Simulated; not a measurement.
# CdRuF, settings compared

Run with:

```bash
dft run input.yaml --threads 1 --pin off --max-ram 2560MiB --backend cpu --events-out ev --progress --plain --runs-dir out
```

Input:

```yaml
crystal:
  lattice:
    - [6.70472, 0.0, 0.0]
    - [-3.35236, 5.806458, 0.0]
    - [0.0, 0.0, 3.511262]
  atoms:
    - { symbol: F, position: [0.0, 0.0, 0.0] }
    - { symbol: Cd, position: [0.7487, 0.0, 0.5] }
    - { symbol: Cd, position: [0.2513, 0.2513, 0.5] }
    - { symbol: Cd, position: [0.0, 0.7487, 0.5] }
    - { symbol: F, position: [0.3333, 0.6667, 0.5] }
    - { symbol: F, position: [0.6667, 0.3333, 0.5] }
    - { symbol: Ru, position: [0.40834, 0.0, 0.0] }
    - { symbol: Ru, position: [0.59166, 0.59166, 0.0] }
    - { symbol: Ru, position: [0.0, 0.40834, 0.0] }
  symmetry: { tolerance: 0.0003 }
kpoints:
  mp_grid: { grid: [3, 3, 5], shift: [0, 0, 0] }
magnetization:
  spin_polarized: false
scf:
  occupations: { method: fermi_dirac, width: 0.0742 }
hamiltonian:
  pseudopotentials: { kind: paw }
  xc: lda
basis:
  ecutwfc: 420
output:
  forces: true
  stress: true
  eigenvalues: true
  write_density: true
  write_potential: true
  elf: true
  volumetric_format: npy
```

Origin of the cell: a known structure type with other elements, at an estimated volume, so it need not be a known compound.

Output of this run (shortened):

```
SCF iter   1: F=—  HF=-43997.801554 eV  Δρ=2.42e-2  dr2=6.69e-1  defer=17
SCF iter   2: F=—  HF=-43997.676570 eV  Δρ=9.96e-3  dr2=1.59e-1  defer=26
SCF iter   3: F=—  HF=-43997.641986 eV  Δρ=3.12e-3  dr2=1.13e-2  defer=26
SCF iter   4: F=—  HF=-43997.640181 eV  Δρ=1.53e-3  dr2=2.58e-3  defer=26
SCF iter   5: F=—  HF=-43997.639574 eV  Δρ=3.45e-4  dr2=3.19e-4  defer=26
SCF iter   6: F=—  HF=-43997.639498 eV  Δρ=1.11e-4  dr2=3.25e-5  defer=26
SCF iter   7: F=—  HF=-43997.639576 eV  Δρ=3.84e-5  dr2=4.58e-6  defer=26
SCF iter   8: F=—  HF=-43997.639575 eV  Δρ=1.71e-5  dr2=8.64e-7  defer=26
SCF iter   9: F=-43997.639575 eV  HF=-43997.639575 eV  Δρ=5.80e-6  dr2=5.87e-8
SCF 1 converged in 9 iterations: F = -43997.639575 eV  dr2 = 5.87e-8
SCF converged after 9 iterations
Free energy (F): -43997.639575 eV
Harris-Foulkes:  -43997.639575 eV  (|F-HF|=4.11e-8)
Internal energy: -43997.305211 eV  (E = F + TS)
E sigma→0 (E₀):  -43997.472393 eV
Entropy (-TS):   -0.334364 eV (-37.152 meV/atom)
Fermi energy:    13.871862 eV
--- Per-component energies (eV) ---
  E_band       = -1652.379443
  E_kinetic    = 3668.312311
  E_local      = -14831.999901  (includes V_loc(G=0)·N_el)
  E_nonlocal   = 1409.816543
  E_hartree    = 6136.908061
  E_xc         = -1317.200931
  E_vxc        = -1668.144147  (∫ρ·V_xc dr)
  E_paw        = -22431.501989  (= ΣΔE_a)
  E_vpaw       = -2504.178767  (= ΣTr[D̂ρ^β])
  E_aug_tail   = 0.005221  (compensation charges beyond the density's cutoff)
  E_ewald      = -16635.999042
  E_core_change = 4.354516  (= ΣΔE_core)
  E_smearing   = -0.334364  (= −TS)
  Σ components = -43997.639575   (vs F -43997.639575, Δ=0.00e0)
--- Forces (eV/Å), atoms counted from 1 ---
  atom   1  F      0.000000     0.000000     0.000000
  atom   2  Cd    -1.168743     0.000000     0.000000
[… 2 lines left out …]
  atom   5  F     -0.000000     0.000000     0.000000
  atom   6  F     -0.000000    -0.000000     0.000000
  atom   7  Ru     0.195645     0.000000     0.000000
  atom   8  Ru    -0.097823    -0.169434     0.000000
  atom   9  Ru    -0.097823     0.169434     0.000000
  max |Σ_I F_I| component: 2.50e-16 eV/Å
--- Stress (GPa, compression-positive) ---
       -9.050793      -0.000000       0.000000
        0.000000      -9.050793       0.000000
        0.000000       0.000000     -12.389048
  P = ⅓ Tr σ = -10.1635 GPa (-101.635 kbar)
```

The same input was run again with these changes:

1. `total_charge` default → -1
2. `kpoints.mp_grid.grid` [3, 3, 5] → [2, 2, 2]; `scf.occupations.width` 0.0742 → default; `scf.occupations.method` fermi_dirac → tetrahedron; `hamiltonian.hubbard` default → { sites: [{ species: Ru, l: d, u_eff: 2.0 }], double_counting: fll }
3. `hamiltonian.xc` lda → rpbe
4. `scf.max_iter` default → [1, 2]

```csv
run,end,SCF iterations,P (GPa),max force component (eV/Å),moment (μB),ΔE(σ→0) (meV/atom)
base,converged,9,-10.16,1.169,–,0
1,converged,10,–,1.261,–,–
2,converged,16,-8.50,1.226,–,–
3,converged,8,4.63,1.320,–,–
4,input refused,0,–,–,–,–
```

Energies are compared only where functional, datasets, charge and starting cell are the same.

Not properties of the system: run 2 (too coarse or loose: `kpoints.mp_grid.grid` = [2, 2, 2]).

Caveats of the base run: no moments, though an odd count or open d shells may carry them; the k mesh is coarse if the cell is a metal.

Run 1: charged cell with a uniform background, whose pressure depends on convention.
Run 2: forces and stress under tetrahedra may miss the slope of the energy.
Run 3: forces of this functional can be a tenth off on datasets made under PBE.

The base run ran for 10 s on 1 thread of Intel(R) Xeon(R) Platinum 8375C CPU @ 2.90GHz (Ice Lake) (shared host), peak memory 0.45 GiB, from the program's own first density.
